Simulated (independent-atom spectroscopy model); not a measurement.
Calculated: angle-resolved photoelectron peak ratio of a uniform film on a substrate, with effective attenuation lengths from TPP-2M inelastic mean free paths (nominal band gaps) corrected for elastic scattering by the single-scattering albedo, Dirac-Hartree-Slater cross sections, magic-angle geometry in the dipole approximation. Angles are from the surface normal. Film LiNbO₃ (4.61 g/cm³) on MgO (3.58 g/cm³), photon energy 1486.7 eV, peaks Nb 3p3/2 (film) and Mg 1s (substrate).

Attenuation lengths: 1.92 nm for the film peak in the film, 0.496 nm for the substrate peak in the film and 0.545 nm in the substrate.

Problem. The model is R = R∞·[1 − exp(−d/(L_f cos θ))]/exp(−d/(L_s cos θ)), with L_f and L_s the lengths of the film and substrate peaks in the film, and R∞ = 0.6025 the ratio of the two bulk signals. How thick is the film?

```
emission angle (°)  film/substrate ratio
                 0                 0.176
                10                 0.180
                20                 0.194
                30                 0.222
                40                 0.273
                45                 0.315
                50                 0.375
                55                 0.467
```

Solution. d = 0.32 nm. At normal emission 1 − exp(−d/L_f) = 0.153 and exp(−d/L_s) = 0.525, which gives R ≈ 0.176.
